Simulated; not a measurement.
Problem. Each is relaxed and computed with PBE+D3(BJ) in a plane-wave PAW code. Which is the only metal?
(A) CrI3, R-3 (Cr on 6c, I on 18f)
(B) CrC8, P6/mmm (C on 6l, C on 2c, Cr on 1b)
(C) BN, P6/mmm (B on 1b, N on 1a)
(D) C12S13Zn4, Fm-3m (Pearson symbol cF232), a hypothetical framework on the MOF-5 net: Zn4S nodes with acetylenebis(carbodithioate) linkers

Solution. B, CrC8, P6/mmm (C on 6l, C on 2c, Cr on 1b). CrC8: metal; C12S13Zn4: gap 1.28 eV; BN: gap 2.56 eV (indirect); CrI3: gap 1.08 eV (indirect). Spin orders computed, not proven ground states: CrC8, P6/mmm (C on 6l, C on 2c, Cr on 1b) ferromagnetic; CrI3, R-3 (Cr on 6c, I on 18f) ferromagnetic. Constructed cells (graphite intercalated with Cr, and a MOF-5 net built from Zn4S nodes and acetylenebis(carbodithioate) linkers; in neither database checked): CrC8, P6/mmm (C on 6l, C on 2c, Cr on 1b); C12S13Zn4, Fm-3m (Pearson symbol cF232). Hypothetical cell of straight B–N chains (B and N put on the sites of the HgO structure type, then relaxed), not a known form of boron nitride: BN, P6/mmm (B on 1b, N on 1a). Not the usual ambient phase: CrI3, R-3 (the low-temperature form; the crystal is monoclinic at room temperature); BN, P6/mmm (B on 1b, N on 1a). All cells were relaxed under the symmetry of their starts (and spin orders); stability against distortions was not tested throughout. Scalar-relativistic: spin–orbit coupling is off unless named, which matters more the heavier the elements.

Potentials: the later of the program's two PAW sets.
